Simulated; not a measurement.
RbSO2F:
```
CELL_PARAMETERS angstrom
      4.57457     0.00000     0.00000
      0.00000     5.77910     0.00000
     -1.82016     0.00000     6.52373
ATOMIC_POSITIONS crystal
  Rb 0.83421 0.75000 0.70977
  Rb 0.16579 0.25000 0.29023
  S  0.60160 0.75000 0.16756
  S  0.39840 0.25000 0.83244
  O  0.66996 0.54018 0.29471
  O  0.33004 0.45982 0.70529
  O  0.33004 0.04018 0.70529
  O  0.66996 0.95982 0.29471
  F  0.79842 0.25000 0.87886
  F  0.20158 0.75000 0.12114
```

Cartesian axes are those of the cell as given.

Task: Give the high-frequency dielectric tensor and the Born effective charge tensors of the independent atoms from DFPT, DFT-LDA with PAW potentials.

Result: 
ε∞:
```
2.54  0.00  0.07
0.00  2.55  0.00
0.07  0.00  2.32
```
Z* of atom 1 (Rb), rows: field, columns: displacement, in e:
```
1.29  0.00  0.05
0.00  1.28  0.00
0.02  0.00  1.24
```
Z* of atom 3 (S), rows: field, columns: displacement, in e:
```
2.41  0.00  0.48
0.00  2.88  0.00
0.43  0.00  1.59
```
Z* of atom 5 (O), rows: field, columns: displacement, in e:
```
-0.73   0.22  -0.17
-0.05  -1.76   0.76
 0.03   0.30  -1.12
```
Z* of atom 9 (F), rows: field, columns: displacement, in e:
```
-2.25   0.00  -0.19
 0.00  -0.63   0.00
-0.50   0.00  -0.60
```

Space group P2_1/m. The workflow started from a Materials Project entry (that database holds measured and hypothetical structures alike); the Crystallography Open Database files this formula in space group No. 11, but the cells were not matched. Whether it is the stable phase at ambient conditions was not checked. The LDA relaxation kept the symmetry of its start; phonons on a q-mesh show no instability. Scalar-relativistic: spin–orbit coupling is off unless named, which matters more the heavier the elements.

Potentials: the later of the program's two PAW sets.
